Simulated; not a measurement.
In PBEsol (plane waves, PAW), WS in the hexagonal phase (P-6m2; W on 1a, S on 1d) relaxes to a = 3.079 Å, c = 3.425 Å. W has 6 nearest neighbours from 2.47 Å (trigonal prismatic); S has 6 nearest neighbours from 2.47 Å (trigonal prismatic). Its formation energy from the elements is 0.001 eV/atom, with no fitted shifts.

Electronic character: metallic (no gap). Gap from PBEsol with spin–orbit coupling: none (metallic). The magnetic state found is non-magnetic (starting moments vanished).

An equation-of-state fit gives a bulk modulus of 236 GPa. The highest mode at Γ lies at 317 cm^-1.

The start of the workflow was typed in or built on a structure type; neither database checked (COD, Materials Project) lists it. Its standing as an ambient phase is unchecked. The cell was relaxed with PBEsol under the symmetry of its start; of distortions, only those at the zone centre were tested. The workflow began spin-polarised and lost its moments. As this level gives no gap, phonon frequencies hold no LO–TO term and depend on the k-mesh and smearing (Fermi–Dirac, 0.1 eV here). The references are the lowest solids computed at this level, not always the standard phases. Spin–orbit coupling is left out wherever it is not named.

Potentials: the earlier of the program's two PAW sets. The files were generated under PBE; for other functionals the program regenerates the frozen cores, and for LDA and PBEsol the local potential too.
